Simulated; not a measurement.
PbI$_{2}$ (space group P3m1)

```
CELL_PARAMETERS angstrom
      4.55588     0.00000     0.00000
     -2.27794     3.94551     0.00000
      0.00000     0.00000    20.99421
ATOMIC_POSITIONS crystal
  Pb 0.00000 0.00000 0.33335
  Pb 0.66667 0.33333 0.66709
  Pb 0.66667 0.33333 0.99960
  I  0.33333 0.66667 0.57700
  I  0.33333 0.66667 0.90950
  I  0.66667 0.33333 0.42343
  I  0.00000 0.00000 0.08966
  I  0.00000 0.00000 0.75718
  I  0.33333 0.66667 0.24323
```

Equation-of-state scan: isotropic scaling of the cell above, V₀ being its volume. The atoms relax within the cell's symmetry.

All values below come from PBE-D3(BJ) (plane waves to 420 eV, PAW, scalar-relativistic). k mesh 8×8×2 (Γ-centred), Fermi-Dirac smearing 0.05 eV. E stands for the smeared free energy. Stress and pressure are positive under compression. With the shape held, the modulus is that of even scaling; a crystal free to change shape is softer. PbI2 was relaxed with its symmetry unable to fall. Spin-orbit coupling is left out, though I and Pb are heavy. ΔE is measured from the relaxed starting cell.

| V (Å³/atom) | ΔE (meV/atom) |
|---|---|
| 37.738 | 23.8 |
| 38.576 | 14.3 |
| 39.415 | 7.6 |
| 40.254 | 3.2 |
| 41.092 | 0.7 |
| 41.931 | 0.0 |
| 42.769 | 0.7 |
| 43.608 | 2.6 |
| 44.447 | 5.6 |
| 45.285 | 9.4 |
| 46.124 | withheld |

Fit a third-order Birch-Murnaghan form (E₀, V₀, B₀, B₀′ free) to the given rows and predict ΔE at V = 46.124.

Least squares on the 10 given rows: ΔE = E₀ + (9V₀B₀/16)·y²·[2 + (B₀′ − 4)y], y = (V₀/V)^(2/3) − 1, with V₀ = 41.919 Å³/atom, B₀ = 13.78 GPa (160.2 GPa = 1 eV/Å³; the term in eV is multiplied by 1000), B₀′ = 7.15, E₀ = -0.01 meV/atom; root-mean-square residual 0.02 meV/atom. At 46.124 the fit gives 13.9 meV/atom; the calculation gives 13.9 meV/atom, the same to the digits shown. For the pressure the fit gives -0.93 GPa against the computed -0.93 GPa.

(Under strain, the slope of the energy per volume gives the stress and its curvature an elastic modulus.)
